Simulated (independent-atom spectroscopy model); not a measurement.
Calculated for a thin film: kinematic factor at the mean atomic weight, Rutherford cross section in the laboratory frame with L'Ecuyer screening, area = atoms × cross section. Energy loss, isotope splitting and nuclear resonances are left out, resolution is ideal, and atoms about as light as the ion give no peak. Conditions: 0.3 MeV ¹H ions, scattering angle 160°.

Question: Which composition gives this spectrum?

```
energy (keV)  relative intensity
       255.4                80.7
       282.6               100.0
```

In this model the signal per atom, relative to the largest, is 0.161 for the peak at 255.4, 1.00 for the peak at 282.6.

A. MgZn₂
B. Mg₅Zn
C. Mg₁₅Zn
D. MgZn₅

Answer: B. Assignments: 255.4 Mg, 282.6 Zn. Intensity over signal per atom gives Mg 80.7/0.161 ≈ 500, Zn 100.0/1.00 ≈ 100, in the ratio 5 : 1.
